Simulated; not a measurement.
PbO$_{2}$ (rutile), relaxed and computed with several functionals (plane waves, PAW).

| functional | a (Å) | c (Å) | V (Å³/atom) | ΔH_f (eV/atom) |
|---|---|---|---|---|
| PBE | 5.082 | 3.444 | 14.82 | -0.77 |
| r²SCAN | 4.987 | 3.402 | 14.10 | -0.94 |
| LDA | (withheld) | (withheld) | (withheld) | (withheld) |

### Question
What belongs in the gaps?

### Answer

- LDA, a (Å): 4.936
- LDA, c (Å): 3.391
- LDA, V (Å³/atom): 13.77
- LDA, ΔH_f (eV/atom): -0.91

All cells were relaxed under the symmetry of their starts (and spin orders); stability against distortions was not tested throughout. Spin–orbit coupling is left out wherever it is not named.

Potentials: the later of the program's two PAW sets.

The program is a plane-wave DFT code.

Formation energies count from the lowest solids of the elements computed at the same level, not from gases.
